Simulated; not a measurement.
NaCuO2:
```
NaCuO2
1.0
    3.19397     1.36458     0.00000
   -3.19397     1.36458     0.00000
   -3.10713     0.00000     5.22241
Na Cu O
1 1 2
Direct
  0.00000   0.00000   0.50000
  0.00000   0.00000   0.00000
  0.56814   0.43186   0.22702
  0.43186   0.56814   0.77298
```

Relaxed with r²SCAN.

Problem. Give the optical modes at the zone centre with their infrared activity from DFPT, the unnamed program at the r²SCAN level (PAW).

Solution. Transverse frequencies, without the LO–TO term; a row sums one degenerate level.

| ω (cm⁻¹) | degeneracy | IR ((D/Å)²/amu) | activity | symmetry |
|---|---|---|---|---|
| 160 | 1 | 0.64 | IR | Au |
| 166 | 1 | 0.00 | IR-inactive | Ag |
| 197 | 1 | 0.44 | IR | Bu |
| 262 | 1 | 2.70 | IR | Bu |
| 330 | 1 | 3.59 | IR | Bu |
| 509 | 1 | 0.00 | IR-inactive | Bg |
| 604 | 1 | 27.64 | IR | Au |
| 635 | 1 | 0.00 | IR-inactive | Ag |
| 675 | 1 | 3.44 | IR | Bu |

Problem. How high does the top mode go among those that the LO–TO term moves?

Solution. 679 cm⁻¹ for q along x, 723 cm⁻¹ for q along y, 705 cm⁻¹ for q along z.

Space group C2/m. The workflow started from a Materials Project entry (that database holds measured and hypothetical structures alike); the Crystallography Open Database files this formula in space group No. 12, but the cells were not matched. Whether it is the stable phase at ambient conditions was not checked. The r²SCAN relaxation kept the symmetry of its start; of distortions, only those at the zone centre were tested. No spin polarisation was allowed. No Hubbard U is applied.

Potentials: the later of the program's two PAW sets.
